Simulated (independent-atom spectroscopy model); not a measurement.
# Angle-resolved photoemission from 1 nm LiNbO₃ on Si

Simulated: angle-resolved photoelectron peak ratio of a uniform film on a substrate, with effective attenuation lengths from TPP-2M inelastic mean free paths (nominal band gaps) corrected for elastic scattering by the single-scattering albedo, Dirac-Hartree-Slater cross sections, magic-angle geometry in the dipole approximation. Angles are from the surface normal. Film LiNbO₃ (4.29 g/cm³) on Si (2.33 g/cm³), photon energy 5414.7 eV, peaks Nb 2p3/2 (film) and Si 1s (substrate).

Attenuation lengths: 4.64 nm for the film peak in the film, 5.34 nm for the substrate peak in the film and 6.42 nm in the substrate.

The ratio is R = R∞·[1 − exp(−d/(L_f cos θ))]/exp(−d/(L_s cos θ)), with L_f and L_s the first two lengths and R∞ = 0.7465 the ratio of the bulk signals, which holds the third.

```
emission angle (°)  film/substrate ratio
                 0                 0.174
                10                 0.177
                20                 0.187
                30                 0.204
                40                 0.234
                45                 0.255
                50                 0.284
                55                 0.324
```
